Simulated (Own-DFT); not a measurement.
# What random displacements cost in twinned zincblende GaAs, 48 atoms (As24Ga24)

All numbers below are calculated, not measured. The program, named Own-DFT, is a retired in-house plane-wave density functional code that no person has reviewed. Each row is one single-point run on a periodic cell that was not relaxed, without spin or spin-orbit coupling.

Settings of every run: PBE; PseudoDojo norm-conserving scalar-relativistic files; cutoff 42 hartree; 4 x 4 x 2 k mesh centred on Gamma; Fermi-Dirac smearing of 0.1 eV.

Known limits: forces on such cells moved up to 12 meV/angstrom on a denser k mesh; stress not checked against mesh or cutoff.

Cell vectors in Å: (5.653, -5.653, 0.000); (0.000, 5.653, -5.653); (11.307, 11.307, 11.307). In each run every atom was moved at random and independently from its ideal site; u is the rms move along one axis. E is the free energy for each atom above the fitted value at u = 0, and F the rms of the force components.

```
run   u (Å)  E (meV/atom)  F (eV/Å)  largest force (eV/Å)  P (GPa)
  1  0.0316          16.4     0.421                  1.45     3.61
  2  0.0324          18.3     0.452                  1.66     3.62
  3  0.0656             ?         ?                     ?        ?
  4  0.0663          71.1     0.868                  3.00     4.36
  5  0.0683          72.3     0.928                  3.13     4.34
  6  0.1068         201.6     1.801                  8.79     5.94
  7  0.1068         192.2     1.618                  6.47     5.87
  8  0.1169         234.8     1.824                  8.41     6.66
```

## Worked fit

For small independent moves the energy grows as E = (3/2) K u², with K the mean stiffness felt by one atom. The runs with u up to 0.11 Å give K = 11.1 ± 0.4 eV/Å², with residuals divided by u² + 0.0006 Å², since the noise grows with the moves. The scatter is 2.4 meV/atom at u = 0.05 Å. The forces follow F = G u with G = 14.4 eV/Å²; no force at u = 0 is resolved. G exceeds K because the moves of its neighbours add to the force on an atom, and stiffness differs between atoms. The pressure follows P = 3.38 + 221 u² GPa: at fixed volume, shortened bonds push harder than stretched ones pull.

## Withheld run

Question: what energy and rms force should run 3 give?

The fit gives 72 ± 4 meV/atom and about 0.95 eV/Å. The calculation gave 79.0 meV/atom and 1.041 eV/Å.
